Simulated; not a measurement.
Rb3CrF6 in space group Fm-3m (No. 225; Rb on 8c, Rb on 4b, Cr on 4a, F on 24e) under volume change, plane-wave PAW r²SCAN, shape and atoms relaxed at each volume.

| V (Å³/atom) | E − E(relaxed) (meV/atom) | P (GPa) | gap on the k-mesh (eV) |
|---|---|---|---|
| 16.747 | 23.0 | 4.93 | 3.92 |
| 17.299 | 9.5 | 2.94 | 3.86 |
| 17.851 | 2.2 | 1.33 | 3.81 |
| 18.403 | 0.0 | -0.01 | 3.77 |
| 18.955 | 1.9 | -1.09 | 3.73 |
| 19.507 | 7.3 | -1.98 | 3.69 |
| 20.059 | 15.4 | -2.70 | 3.66 |

Task: What does a third-order Birch–Murnaghan fit give for V₀, B₀ and B′?

Result: V₀ = 18.40 Å³/atom, B₀ = 40.0 GPa, B′ = 5.7.

Task: How does the gap respond to pressure near equilibrium?

Result: dE_g/d ln V ≈ -1.5 eV, so dE_g/dP = −(dE_g/d ln V)/B₀ ≈ 36 meV/GPa (for the gap sampled on this mesh).

The workflow started from a Materials Project entry (that database holds measured and hypothetical structures alike); the Crystallography Open Database copy checked does not list it. Its standing as an ambient phase is unchecked. The r²SCAN relaxation kept the symmetry of its start; whether a distortion lowers the energy is not shown. Magnetic state: ferromagnetic, chosen from 3 collinear starts compared on coarse meshes (ties went to the first, and starts can fall back to one state), not a proven ground state. Other orbital occupations within this spin state were not tried. No Hubbard U is applied. Spin–orbit coupling is left out wherever it is not named.

Potentials: the later of the program's two PAW sets.
